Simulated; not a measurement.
CdO:
```cif
data_Cd4O4
_chemical_formula_sum 'Cd4 O4'
_space_group_name_H-M_alt 'Fm-3m'
_space_group_IT_number 225
_space_group_name_Hall '-F 4 2 3'
_cell_length_a 4.70587
_cell_length_b 4.70587
_cell_length_c 4.70587
_cell_angle_alpha 90.000
_cell_angle_beta 90.000
_cell_angle_gamma 90.000
loop_
_atom_site_label
_atom_site_type_symbol
_atom_site_symmetry_multiplicity
_atom_site_Wyckoff_symbol
_atom_site_fract_x
_atom_site_fract_y
_atom_site_fract_z
_atom_site_occupancy
Cd1 Cd 4 a 0.00000 0.00000 0.00000 1
O1 O 4 b 0.50000 0.50000 0.50000 1
```
(The calculation used a cell of 2 atoms; values per cell refer to that cell.)

Relaxed with r²SCAN.

**Question.** Decompose the optical modes at the zone centre into irreducible representations, and say which are infrared and Raman allowed.

**Answer.** Point group m-3m: Γ_opt = T1u. Infrared: T1u. Raman: none.

**Question.** Assign frequencies (DFPT, r²SCAN (plane waves, PAW); without the LO–TO term).

**Answer.** T1u 264 cm⁻¹.

Symmetry was held in the r²SCAN relaxation; of distortions, only those at the zone centre were tested.

Potentials: the later of the program's two PAW sets.
